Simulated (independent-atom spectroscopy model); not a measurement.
# Ion backscattering of K₂RbEuV₂O₈

Material: K₂RbEuV₂O₈, density 3.531 g/cm³ (from a DFT-relaxed cell). Simulated ion backscattering from a thin film (Rutherford cross sections with L'Ecuyer screening, mean atomic weights, no energy loss or resonances); ideal resolution, and atoms about as light as the ion give no peak.

Input settings:

```yaml
task: "rbs"
elements: ["K", "Rb", "Eu", "V", "O"]
counts: [2, 1, 1, 2, 8]
density: 3.531   # g/cm^3
ion: "He"
ion_energy: 2.0   # MeV
scattering_angle: 170   # deg
```

Conditions: 2 MeV ⁴He ions, scattering angle 170°.

| energy (keV) | assignment | relative intensity | kinematic factor | cross section (b/sr) |
| --- | --- | --- | --- | --- |
| 725 | O | 11.5 | 0.3625 | 0.0741 |
| 1330 | K | 18.0 | 0.6651 | 0.464 |
| 1463 | V | 26.6 | 0.7316 | 0.685 |
| 1660 | Rb | 34.6 | 0.8302 | 1.78 |
| 1801 | Eu | 100.0 | 0.9007 | 5.15 |

Question: How do the shares of the listed intensity compare with the atomic fractions?

Answer: Eu: 52.4 % of the intensity, 7.1 % of the atoms; Rb: 18.1 % of the intensity, 7.1 % of the atoms; V: 14.0 % of the intensity, 14.3 % of the atoms; K: 9.4 % of the intensity, 14.3 % of the atoms; O: 6.0 % of the intensity, 57.1 % of the atoms. The Rutherford cross section grows roughly as Z².
